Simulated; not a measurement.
BeO (wurtzite, P6_3mc) at seven volumes, PBE in a plane-wave PAW code, shape and atoms relaxed at each. One row is withheld.

| V (Å³/atom) | P (GPa) | gap on the k-mesh (eV) |
|---|---|---|
| 6.381 | 23.53 | 8.46 |
| 6.592 | 14.54 | 8.10 |
| 6.802 | 6.76 | 7.77 |
| 7.012 | 0.01 | 7.45 |
| 7.223 | -5.84 | 7.16 |
| 7.433 | -10.93 | 6.87 |
| 7.643 | ? | ? |

Problem. Fit the shown pressures and predict the withheld one.

Solution. P = (3/2)B₀(x^(7/2) − x^(5/2))[1 + (3/4)(B′ − 4)(x − 1)] with x = (V₀/V)^(2/3). Least squares on the six rows gives V₀ = 7.013 Å³/atom, B₀ = 209 GPa, B′ = 3.71. At V = 7.643, x = 0.9443 and P = -15.32 GPa. The run itself gave -15.35 GPa.

Problem. Do the same for the gap.

Solution. A parabola in y = ln(V/V₀) gives E_g = 7.45 + (-10.2)y + (5)y² eV; at y = 0.0860 that is 6.61 eV. The run gave 6.60 eV.

Symmetry was held in the PBE relaxation; phonons on a q-mesh show no instability.

Potentials: the later of the program's two PAW sets.
